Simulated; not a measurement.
A starting guess for AlPt:

```
CELL_PARAMETERS angstrom
      0.00000     2.46502     2.46502
      2.46502     0.00000     2.46502
      2.46502     2.46502     0.00000
ATOMIC_POSITIONS crystal
  Pt 0.00000 0.00000 0.00000
  Al 0.50000 0.50000 0.50000
```

Question: What pressure does DFT-r²SCAN with PAW potentials find here?

Answer: 18.1 GPa.

Question: Cell and atoms are relaxed under the start's symmetry. What changes?

Answer: The volume grows by 10.3 % and the energy changes by -80 meV/atom; space group Fm-3m. Structure at the end of this first relaxation, on a 12×12×12 k-mesh:
```
CELL_PARAMETERS angstrom
      0.00000     2.54707     2.54707
      2.54707     0.00000     2.54707
      2.54707     2.54707     0.00000
ATOMIC_POSITIONS crystal
  Pt 0.00000 0.00000 0.00000
  Al 0.50000 0.50000 0.50000
```

The start of the workflow was typed in or built on a structure type; neither database checked (COD, Materials Project) lists it. Whether it is the stable phase at ambient conditions was not checked. Symmetry was held in the r²SCAN relaxation; its stability against distortions is not shown here. The run is not spin-polarised. Spin–orbit coupling is left out wherever it is not named.

Potentials: the earlier of the program's two PAW sets. The files were generated under PBE; for other functionals the program regenerates the frozen cores, and for LDA and PBEsol the local potential too.
